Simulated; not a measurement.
ZnHgTe₂:
```yaml
crystal:
  lattice:
    - [2.22170, 1.28270, 7.27643]
    - [-2.22170, 1.28270, 7.27643]
    - [0.00000, -2.56540, 7.27643]
  atoms:
    - { symbol: Zn, position: [0.49896, 0.49896, 0.49896] }
    - { symbol: Hg, position: [0.00193, 0.00193, 0.00193] }
    - { symbol: Te, position: [0.12991, 0.12991, 0.12991] }
    - { symbol: Te, position: [0.61921, 0.61921, 0.61921] }
```

Relaxed with PBEsol. Special points in fractions of this cell's reciprocal vectors: Γ (0.000, 0.000, 0.000); T (0.500, 0.500, 0.500); H2 (0.813, 0.187, 0.500); H0 (0.500, -0.187, 0.187); L (0.500, 0.000, 0.000); S0 (0.344, -0.344, 0.000); S2 (0.656, 0.000, 0.344); F (0.500, 0.000, 0.500).

Problem. List the band energies nearest the Fermi level at these points for PBEsol (plane waves, PAW).

Solution. In eV from the Fermi level; about four levels below and three above (degenerate sets whole), none deeper than 8.9 eV; points with the same levels are listed once.

| k | below | above |
|---|---|---|
| Γ | -0.30 -0.05 -0.02 -0.02 | 1.17 4.05 4.05 |
| T | -1.09 -1.09 -0.33 -0.33 | 1.08 1.52 4.40 4.40 |
| H2 | -3.26 -2.81 -1.91 -1.79 | 2.13 2.89 4.43 |
| L | -2.74 -2.62 -2.09 -1.49 | 2.09 2.53 4.03 |
| S0 | -3.33 -2.78 -1.99 -1.77 | 2.14 3.17 4.22 |
| F | -2.46 -2.37 -1.13 -0.97 | 0.85 1.90 2.21 |

Space group R3m. The first step of the workflow began from a Materials Project structure, measured or hypothetical; the Crystallography Open Database copy checked does not list it. Its standing as an ambient phase is unchecked. The PBEsol relaxation kept the symmetry of its start; whether a distortion lowers the energy is not shown. The Fermi level of a semimetal is unsure by some 0.05 eV on such meshes. Scalar-relativistic: spin–orbit coupling is off unless named, which matters more the heavier the elements.

Potentials: the later of the program's two PAW sets.
